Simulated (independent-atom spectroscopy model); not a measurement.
## Sr₂AlSbO₆: calculated X-ray and electron spectroscopy data

Density 5.751 g/cm³ (from a DFT-relaxed cell); formula mass 420 g/mol; mass fractions Sr 41.7 %, Al 6.4 %, Sb 29.0 %, O 22.9 %.

**Electron-excited X-ray lines.** Simulated for a thin foil from relativistic binary-encounter-Bethe cross sections with tabulated yields, Coster-Kronig feeding and branching; no absorption or detector response. Only a fixed set of main lines is modelled (Kα, Kβ; from Sc Lℓ, Lη, Lα, Lβ1-4,6,15, Lγ1-3; from Gd Mα and Mβ, which are rough), and Siegbahn partners within 80 eV are merged at their weighted mean. Lines under 0.5 % are left out.

Conditions: 100 keV beam, spectrum up to 20 keV.

```
energy (keV)  assignment  relative intensity
       0.525     O Kα1,2               100.0
       1.487    Al Kα1,2                25.7
       1.582       Sr Lℓ                 2.6
       1.649       Sr Lη                0.97
       1.806    Sr Lα1,2                65.3
       1.872      Sr Lβ1                28.0
       1.943    Sr Lβ3,4                 3.9
       3.188       Sb Lℓ                 1.2
       3.604    Sb Lα1,2                31.8
       3.844      Sb Lβ1                13.8
       3.915    Sb Lβ3,4                 5.3
       4.101   Sb Lβ2,15                 4.0
       4.349      Sb Lγ1                 1.8
       4.600    Sb Lγ2,3                 1.1
      14.142    Sr Kα1,2                30.8
      15.832    Sr Kβ1,3                 4.9
      16.085      Sr Kβ2                0.63
```

**Photoelectron survey.** Peak areas are calculated for a homogeneous solid (computed cross sections, dipole angular factors, TPP-2M paths, tabulated binding energies of the elements, no chemical shifts). The TPP-2M gap parameter is set to 0, which shortens the paths if the solid is an insulator. At this photon energy non-dipole terms are ignored and TPP-2M is extrapolated. Listed are full shells bound by more than 14 eV, with kinetic energy above 150 eV and area above 1 % of the strongest (a doublet is listed only if both partners pass the cuts on binding and kinetic energy, and then whole if its stronger partner passes 1 %); Auger lines and the 2s levels of N, O and F are left out, and shallow levels are bands in real solids.

Conditions: photon energy 9251.7 eV, 54.7° between source and analyser.

| binding energy (eV) | assignment | relative intensity |
| --- | --- | --- |
| 20.1 | Sr 4p3/2 | 1.5 |
| 21.6 | Sr 4p1/2 | 0.84 |
| 38.9 | Sr 4s | 2.4 |
| 95.6 | Sb 4p | 7.5 |
| 117.8 | Al 2s | 1.1 |
| 134.2 | Sr 3d5/2 | 1.2 |
| 136.0 | Sr 3d3/2 | 0.86 |
| 153.2 | Sb 4s | 4.3 |
| 270.0 | Sr 3p3/2 | 12.3 |
| 280.3 | Sr 3p1/2 | 6.9 |
| 358.7 | Sr 3s | 16.1 |
| 528.2 | Sb 3d5/2 | 5.9 |
| 532.0 | O 1s | 12.8 |
| 537.5 | Sb 3d3/2 | 4.3 |
| 766.4 | Sb 3p3/2 | 24.2 |
| 812.7 | Sb 3p1/2 | 14.0 |
| 940.0 | Sb 3s | 19.0 |
| 1559.0 | Al 1s | 14.5 |
| 1940.0 | Sr 2p3/2 | 70.2 |
| 2007.0 | Sr 2p1/2 | 39.3 |
| 2216.0 | Sr 2s | 78.6 |
| 4132.0 | Sb 2p3/2 | 100.0 |
| 4380.0 | Sb 2p1/2 | 56.4 |
| 4698.0 | Sb 2s | 56.5 |
